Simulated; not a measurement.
Input file for the program:

Input:
```yaml
crystal:
  lattice:
    - [0.0, 2.7348214406, 2.7348214406]
    - [2.7348214406, 0.0, 2.7348214406]
    - [2.7348214406, 2.7348214406, 0.0]
  atoms:
    - { symbol: P, position: [0.25, 0.25, 0.25] }
    - { symbol: Al, position: [0.0, 0.0, 0.0] }
kpoints:
  mp_grid: { grid: [9, 9, 9] }
basis: { xc_grid: 2 }
hamiltonian:
  xc: pbesol
  pseudopotentials: { kind: paw }
scf:
  occupations: { method: gaussian, width: 0.01 }
relax:
  f_tol: 0.002
  max_steps: 60
  cell: { stress_tol: 0.008 }
output: { eigenvalues: true }
```

Output (shortened):

```
Pseudopotential: P, paw, valence charge 5
Pseudopotential: Al, paw, valence charge 3
Functional definition: PBEsol
Crystal: 2 atoms, lattice volume = 40.909 Å³
Basis set: ecut = 420 eV, 821 PW (Γ), exchange–correlation on 54×54×54 points (8 copies of the dense FFT grid, shifted against one another)
Bands: 8, of which v1, the nominal top of the filled ones, is band 4 counted from 1 (3 counted from 0)
Symmetry: 24 space group operations
Space group: F-43m (ITA 216), of the structure as read, at distance tolerance 3.4e-5 Å
k-points: 35 of 729 (time reversal used)
SCF iter   1: F=—  HF=-1265.737812 eV  |F-HF|=—  |Δ(HF+E_count)|=         —  Δρ=3.61e-3  dr2=9.52e-3  ethr=1.77e-3  ⟨swp⟩=6.5  Hψ=2709  notcnv=0
preconditioner: auto → none
SCF iter   2: F=—  HF=-1265.735152 eV  |F-HF|=—  |Δ(HF+E_count)|=   2.66e-3  Δρ=1.05e-3  dr2=4.62e-4  ethr=1.19e-4  ⟨swp⟩=2.9  Hψ=808  notcnv=0
SCF iter   3: F=—  HF=-1265.735165 eV  |F-HF|=—  |Δ(HF+E_count)|=   1.25e-5  Δρ=3.98e-4  dr2=6.16e-5  ethr=5.77e-6  ⟨swp⟩=2.6  Hψ=476  notcnv=0
SCF iter   4: F=—  HF=-1265.735167 eV  |F-HF|=—  |Δ(HF+E_count)|=   2.07e-6  Δρ=5.59e-5  dr2=7.42e-7  ethr=7.70e-7  ⟨swp⟩=2.1  Hψ=397  notcnv=0
iter 5 did not close the SCF: its close was put off for the readings that it lacked (scf_convergence_deferred on its scf_iter line)
SCF iter   5: F=-1265.735168 eV  HF=-1265.735168 eV  |F-HF|=2.54e-9  |Δ(HF+E_count)|=   4.91e-7  Δρ=3.46e-6  dr2=3.57e-9  ethr=9.28e-9  ⟨swp⟩=2.4  Hψ=408  notcnv=0
SCF iter   6: F=-1265.735168 eV  HF=-1265.735168 eV  |F-HF|=2.73e-12  |Δ(HF+E_count)|=   5.15e-9  Δρ=4.67e-7  dr2=6.64e-11  ethr=4.47e-11  ⟨swp⟩=3.5  Hψ=1542  notcnv=0
SCF 1 converged in 6 iterations: F = -1265.735168 eV  dr2 = 6.64e-11
relax step   1: F+E_penalty+E_count = -1265.73516755 eV  Δ(F+E_penalty+E_count) = +0.000e0 eV  max|allowed force component| = 1.758e-16 eV/Å  Δτ_max = 0.0000 Å  P = +0.039 GPa  Ω = 40.909 Å³  (6 SCF iters, dr2 threshold 1.00e-7 eV, accepted)
Crystal: 2 atoms, lattice volume = 40.922 Å³
iter 1 solved again at ethr=2.69e-9 eV; its pass at ethr=3.10e-3 eV (dr2=2.15e-7 eV) is discarded
SCF iter   1: F=—  HF=-1265.735179 eV  |F-HF|=—  |Δ(HF+E_count)|=         —  Δρ=1.76e-5  dr2=2.17e-7  ethr=2.69e-9  ⟨swp⟩=2.2  Hψ=2638  notcnv=0
preconditioner: auto → none
SCF iter   2: F=—  HF=-1265.735167 eV  |F-HF|=—  |Δ(HF+E_count)|=   1.20e-5  Δρ=6.66e-6  dr2=2.01e-8  ethr=2.69e-9  ⟨swp⟩=2.7  Hψ=425  notcnv=0
SCF iter   3: F=-1265.735167 eV  HF=-1265.735167 eV  |F-HF|=5.51e-10  |Δ(HF+E_count)|=   6.04e-9  Δρ=1.79e-6  dr2=1.74e-9  ethr=4.65e-11  ⟨swp⟩=5.7  Hψ=1301  notcnv=0
SCF 2 converged in 3 iterations: F = -1265.735167 eV  dr2 = 1.74e-9
relax step   2: F+E_penalty+E_count = -1265.73516677 eV  Δ(F+E_penalty+E_count) = +7.852e-7 eV  max|allowed force component| = 3.932e-17 eV/Å  Δτ_max = 0.0000 Å  P = +0.010 GPa  Ω = 40.922 Å³  energy of the carried Pulay correction = -2.826e-6 eV  (3 SCF …
Crystal: 2 atoms, lattice volume = 40.927 Å³
iter 1 solved again at ethr=4.65e-10 eV; its pass at ethr=3.10e-3 eV (dr2=3.72e-8 eV) is discarded
SCF iter   1: F=—  HF=-1265.735178 eV  |F-HF|=—  |Δ(HF+E_count)|=         —  Δρ=7.33e-6  dr2=3.75e-8  ethr=4.65e-10  ⟨swp⟩=2.3  Hψ=2615  notcnv=0
preconditioner: auto → none
SCF iter   2: F=—  HF=-1265.735166 eV  |F-HF|=—  |Δ(HF+E_count)|=   1.19e-5  Δρ=3.33e-6  dr2=4.66e-9  ethr=4.65e-10  ⟨swp⟩=2.0  Hψ=416  notcnv=0
SCF iter   3: F=—  HF=-1265.735166 eV  |F-HF|=—  |Δ(HF+E_count)|=   1.15e-9  Δρ=9.30e-7  dr2=4.58e-10  ethr=5.82e-11  ⟨swp⟩=2.0  Hψ=380  notcnv=0
SCF iter   4: F=-1265.735166 eV  HF=-1265.735166 eV  |F-HF|=6.82e-13  |Δ(HF+E_count)|=  4.98e-11  Δρ=1.87e-7  dr2=1.27e-11  ethr=2.90e-12  ⟨swp⟩=5.3  Hψ=1071  notcnv=0
SCF 3 converged in 4 iterations: F = -1265.735166 eV  dr2 = 1.27e-11
relax step   3: F+E_penalty+E_count = -1265.73516596 eV  Δ(F+E_penalty+E_count) = +8.068e-7 eV  max|allowed force component| = 4.626e-17 eV/Å  Δτ_max = 0.0000 Å  P =  0.000 GPa  Ω = 40.927 Å³  energy of the carried Pulay correction = -3.767e-6 eV  (4 SCF …
Crystal: 2 atoms, lattice volume = 40.927 Å³
iter 1 solved again at ethr=1.36e-7 eV; its pass at ethr=3.10e-3 eV (dr2=1.09e-5 eV) is discarded
SCF iter   1: F=—  HF=-1265.735178 eV  |F-HF|=—  |Δ(HF+E_count)|=         —  Δρ=9.56e-7  dr2=2.36e-10  ethr=1.36e-7  ⟨swp⟩=3.1  Hψ=3635  notcnv=0
preconditioner: auto → none
SCF iter   2: F=—  HF=-1265.735166 eV  |F-HF|=—  |Δ(HF+E_count)|=   1.19e-5  Δρ=4.97e-7  dr2=7.34e-11  ethr=2.95e-12  ⟨swp⟩=4.1  Hψ=637  notcnv=0
SCF iter   3: F=—  HF=-1265.735166 eV  |F-HF|=—  |Δ(HF+E_count)|=  7.96e-12  Δρ=3.03e-7  dr2=2.15e-11  ethr=9.18e-13 (applied; sched 1.00e-12)  ⟨swp⟩=1.3  Hψ=298  notcnv=0
SCF iter   4: F=—  HF=-1265.735166 eV  |F-HF|=—  |Δ(HF+E_count)|=  2.27e-12  Δρ=1.40e-7  dr2=4.20e-12  ethr=2.69e-13 (applied; sched 1.00e-12)  ⟨swp⟩=1.4  Hψ=303  notcnv=0
SCF iter   5: F=-1265.735166 eV  HF=-1265.735166 eV  |F-HF|=0.00e0  |Δ(HF+E_count)|=  9.09e-13  Δρ=1.16e-8  dr2=2.12e-14  ethr=1.00e-12  ⟨swp⟩=4.3  Hψ=1391  notcnv=0
SCF 4 converged in 5 iterations: F = -1265.735166 eV  dr2 = 2.12e-14
relax step   4: F+E_penalty+E_count = -1265.73516596 eV  Δ(F+E_penalty+E_count) = -2.274e-13 eV  max|allowed force component| = 3.701e-17 eV/Å  Δτ_max = 0.0000 Å  P = +0.000 GPa  Ω = 40.927 Å³  stress off target by 6.81e-5 GPa  SCF on the basis re-selected at …
basis re-selected at this cell: Δ(F+E_penalty+E_count) = -2.274e-13 eV, ΔP = +0.000 GPa vs the last step
the relaxation is at rest under the 24 symmetry operations that the run kept from its start: a minimum is not shown …
SCF converged after 5 iterations
Stability not checked: this state was not tested for a lower state beside it, because too few of the mixer's solves of this state at the end of the SCF gave a …
Free energy (F): -1265.735166 eV
Harris-Foulkes:  -1265.735166 eV  (|F-HF|=0.00e0)
Internal energy: -1265.735166 eV  (E = F + TS)
E sigma→0 (E₀):  -1265.735166 eV
Fermi energy:    5.702783 eV
--- Per-component energies (eV) ---
  E_band       = 3.902091
  E_kinetic    = 93.495347
  E_local      = -82.475185  (includes V_loc(G=0)·N_el)
  E_nonlocal   = 44.858577
  E_hartree    = 24.691294
  E_xc         = -100.474733
  E_vxc        = -89.929392  (∫ρ·V_xc dr)
  E_paw        = -1009.066812  (= ΣΔE_a)
  E_vpaw       = -11.429845  (= ΣTr[D̂ρ^β])
  E_aug_tail   = 0.000001  (compensation charges beyond the density's cutoff)
  E_ewald      = -236.828891
  E_core_change = 0.065235  (= ΣΔE_core)
  E_smearing   =  0.000000  (= −TS)
  E_closure    = 0.000000  (closes the sum)
  Σ components = -1265.735166   (vs F -1265.735166, Δ=0.00e0)
  [band-id]    e_kinetic+e_local+e_nonlocal+2·e_hartree+e_vxc+e_vpaw+e_augmentation_tail = 3.902091   (vs E_band 3.902091, Δ=-6.05e-7)
--- Forces (eV/Å), atoms counted from 1 ---
  atom   1  P      0.00000000     0.00000000     0.00000000
  atom   2  Al     0.00000000     0.00000000     0.00000000
  max |Σ_I F_I| component: 2.78e-17 eV/Å
--- Stress (GPa, compression-positive) ---
        0.000068       0.000000       0.000000
        0.000000       0.000068       0.000000
        0.000000       0.000000       0.000068
  P = ⅓ Tr σ = 0.0001 GPa (0.001 kbar)
--- Band table (eV; the first three rows and the last of 35) ---
  k-point 0: bands = ["-6.5525", "4.9365", "4.9365", "4.9365", "8.0857", "9.4331", "9.4331", "9.4331"]
  k-point 1: bands = ["-6.4160", "3.9054", "4.8162", "4.8162", "8.5240", "9.6648", "9.6648", "9.7824"]
  k-point 2: bands = ["-6.0255", "2.1692", "4.5591", "4.5591", "8.2604", "9.9977", "9.9977", "11.3234"]
  k-point 34: bands = ["-4.2279", "0.0268", "1.6938", "2.3759", "8.9930", "10.3211", "10.7291", "12.3279"]
--- Relaxed structure (3 steps of the walk, 3 accepted, 1 SCFs on fresh bases) ---
  F+E_penalty+E_count = -1265.73516596 eV   max|allowed force component| = 3.701e-17 eV/Å   (the final SCF, on the basis selected at the relaxed cell)
  cell:  # Å, volume = 40.9269 Å³
    - [0.0, 2.7352247978084137, 2.7352247978084137]
    - [2.7352247978084137, 0.0, 2.7352247978084137]
    - [2.7352247978084137, 2.7352247978084137, 0.0]
  atoms:
    - { symbol: P, position: [0.25, 0.25, 0.25] }
    - { symbol: Al, position: [0.0, 0.0, 0.0] }
```

Cost: very roughly 6 core-seconds on shared cores.

The cell was relaxed with PBEsol under the symmetry of its start.

Potentials: the later of the program's two PAW sets.

The program is a plane-wave DFT code.
